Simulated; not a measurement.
A run. Input:

Input:
```yaml
crystal:
  lattice:
    - [0.0, 2.7777357907, 2.7777357907]
    - [2.7777357907, 0.0, 2.7777357907]
    - [2.7777357907, 2.7777357907, 0.0]
  atoms:
    - { symbol: Os, position: [0.0, 0.0, 0.0] }
    - { symbol: Os, position: [0.25, 0.25, 0.25] }
kpoints:
  mp_grid: { grid: [13, 13, 13] }
  band_path:
    path:
      - [[0.0, 0.0, 0.0], [0.5, 0.0, 0.5], [0.625, 0.25, 0.625]]  # Γ-X-U
      - [[0.375, 0.375, 0.75], [0.0, 0.0, 0.0], [0.5, 0.5, 0.5], [0.5, 0.25, 0.75], [0.5, 0.0, 0.5]]  # K-Γ-L-W-X
    npoints: 18
basis: { xc_grid: 2 }
hamiltonian:
  xc: pbe
  pseudopotentials: { kind: paw }
scf:
  n_extra_bands: 8
  convergence: { dr2_threshold: 0.0000000001 }
  occupations: { method: gaussian, width: 0.1 }
checkpoint: { write: metal.run }
output:
  forces: true
  stress: true
  eigenvalues: true
  cutoff_correction: 700 eV
  dos:
    e_range: [-15.0, 12.0]
    de: 0.05
    nscf_kmesh: { grid: [19, 19, 19] }
    projected: { site_lists: { cell: [Os] } }
```

Output (shortened):

```
Pseudopotential: Os, paw, valence charge 16
Functional definition: PBE
Crystal: 2 atoms, lattice volume = 42.865 Å³
Basis set: ecut = 420 eV, 869 PW (Γ), exchange–correlation on 54×54×54 points (8 copies of the dense FFT grid, shifted against one another)
Bands: 24, of which v1, the nominal top of the filled ones, is band 16 counted from 1 (15 counted from 0)
Symmetry: 48 space group operations
Space group: Fd-3m (ITA 227), of the structure as read, at distance tolerance 3.5e-5 Å
k-points: 84 of 2197
SCF iter   1: F=—  HF=-22766.521302 eV  |F-HF|=—  |Δ(HF+E_count)|=         —  Δρ=9.35e-3  dr2=4.81e-2  ethr=1.77e-3  ⟨swp⟩=5.5  Hψ=8861  notcnv=0  defer=20
preconditioner: auto → Kerker (q_TF=auto, 2.599 Å⁻¹)
SCF iter   2: F=—  HF=-22766.513737 eV  |F-HF|=—  |Δ(HF+E_count)|=   7.57e-3  Δρ=5.12e-3  dr2=1.60e-2  ethr=1.50e-4  ⟨swp⟩=1.0  Hψ=2688  notcnv=0  defer=44
SCF iter   3: F=—  HF=-22766.510733 eV  |F-HF|=—  |Δ(HF+E_count)|=   3.00e-3  Δρ=1.04e-3  dr2=6.44e-4  ethr=5.00e-5  ⟨swp⟩=2.0  Hψ=2503  notcnv=0  defer=44
SCF iter   4: F=—  HF=-22766.510708 eV  |F-HF|=—  |Δ(HF+E_count)|=   2.54e-5  Δρ=2.63e-4  dr2=4.48e-5  ethr=2.01e-6  ⟨swp⟩=2.2  Hψ=2553  notcnv=0  defer=44
SCF iter   5: F=—  HF=-22766.510722 eV  |F-HF|=—  |Δ(HF+E_count)|=   1.47e-5  Δρ=7.51e-5  dr2=1.89e-6  ethr=1.40e-7  ⟨swp⟩=2.0  Hψ=2543  notcnv=0  defer=44
SCF iter   6: F=—  HF=-22766.510718 eV  |F-HF|=—  |Δ(HF+E_count)|=   4.00e-6  Δρ=1.78e-5  dr2=1.01e-7  ethr=5.91e-9  ⟨swp⟩=2.0  Hψ=2508  notcnv=0  defer=44
SCF iter   7: F=—  HF=-22766.510719 eV  |F-HF|=—  |Δ(HF+E_count)|=   2.09e-7  Δρ=2.73e-6  dr2=1.82e-9  ethr=3.15e-10  ⟨swp⟩=2.0  Hψ=2522  notcnv=0  defer=44
SCF iter   8: F=-22766.510719 eV  HF=-22766.510719 eV  |F-HF|=6.91e-11  |Δ(HF+E_count)|=   5.41e-9  Δρ=3.55e-7  dr2=2.32e-11  ethr=1.00e-12  ⟨swp⟩=7.4  Hψ=9082  notcnv=0
SCF 1 converged in 8 iterations: F = -22766.510719 eV  dr2 = 2.32e-11
NSCF: frozen V_eff on 110 k-points
NSCF: frozen V_eff on 220 k-points
SCF converged after 8 iterations
Free energy (F): -22766.510719 eV
Harris-Foulkes:  -22766.510719 eV  (|F-HF|=6.91e-11)
Internal energy: -22766.503361 eV  (E = F + TS)
E sigma→0 (E₀):  -22766.507040 eV
Entropy (-TS):   -0.007357 eV (-3.679 meV/atom)
Estimated correction to a cutoff of 700 eV: -0.005511 eV
Fermi energy:    15.183988 eV
--- Per-component energies (eV) ---
  E_band       = -455.709400
  E_kinetic    = 1119.227993
  E_local      = -2922.508838  (includes V_loc(G=0)·N_el)
  E_nonlocal   = -0.514738
  E_hartree    = 1165.138754
  E_xc         = -529.298105
  E_vxc        = -562.439384  (∫ρ·V_xc dr)
  E_paw        = -18024.161644  (= ΣΔE_a)
  E_vpaw       = -419.751759  (= ΣTr[D̂ρ^β])
  E_aug_tail   = -0.000141  (compensation charges beyond the density's cutoff)
  E_ewald      = -3574.386643
  E_smearing   = -0.007357  (= −TS)
  E_closure    = 0.000000  (closes the sum)
  Σ components = -22766.510719   (vs F -22766.510719, Δ=0.00e0)
  [band-id]    e_kinetic+e_local+e_nonlocal+2·e_hartree+e_vxc+e_vpaw+e_augmentation_tail = -455.709357   (vs E_band -455.709400, Δ=4.26e-5)
--- Forces (eV/Å), atoms counted from 1 ---
  atom   1  Os     0.00000000     0.00000000     0.00000000
  atom   2  Os     0.00000000     0.00000000     0.00000000
  max |Σ_I F_I| component: 4.63e-17 eV/Å
--- Stress (GPa, compression-positive) ---
       -0.000141       0.000000       0.000000
        0.000000      -0.000141       0.000000
        0.000000       0.000000      -0.000141
  P = ⅓ Tr σ = -0.0001 GPa (-0.001 kbar)
--- Band table (eV; the first three rows and the last of 84) ---
  k-point 0: bands = ["-70.9981", "-70.7091", "-30.7553", "-30.7553", "-30.7553", "-29.8966", "-29.8966", "-29.8966", "7.6515", "11.0465", "11.0465", "11.6657", "11.6657", "11.6657", "14.6658", "14.6658", "14.6658", "17.7402", "17.7402", "26.3032", "26.3417", …
  k-point 1: bands = ["-70.9950", "-70.7122", "-30.7609", "-30.7609", "-30.7537", "-29.8987", "-29.8907", "-29.8907", "7.7602", "10.9782", "10.9782", "11.6502", "11.7778", "11.7778", "14.5424", "14.6478", "14.6478", "17.7302", "17.7302", "25.8971", "26.3500", …
  k-point 2: bands = ["-70.9860", "-70.7214", "-30.7761", "-30.7761", "-30.7495", "-29.9043", "-29.8746", "-29.8746", "8.0751", "10.8800", "10.8800", "11.6097", "11.9780", "11.9780", "14.2253", "14.6287", "14.6287", "17.6925", "17.6925", "24.6842", "25.8164", …
  k-point 83: bands = ["-70.8674", "-70.8413", "-30.9418", "-30.9267", "-30.3845", "-30.2780", "-29.7178", "-29.7036", "10.2623", "10.2936", "11.4136", "11.5286", "12.9106", "13.1004", "13.1980", "13.7040", "17.5377", "17.6962", "17.9307", "18.1856", …
```

Cost: roughly 18 core-seconds on shared cores.

The start of the workflow was typed in or built on a structure type; neither database checked (COD, Materials Project) lists it. It is not the phase usual at ambient conditions (space group No. 194). Symmetry was held in the PBE relaxation; its stability against distortions is not shown here. No spin polarisation was allowed. Scalar-relativistic: spin–orbit coupling is off unless named, which matters more the heavier the elements.

Potentials: the later of the program's two PAW sets.

The program is a plane-wave DFT code.
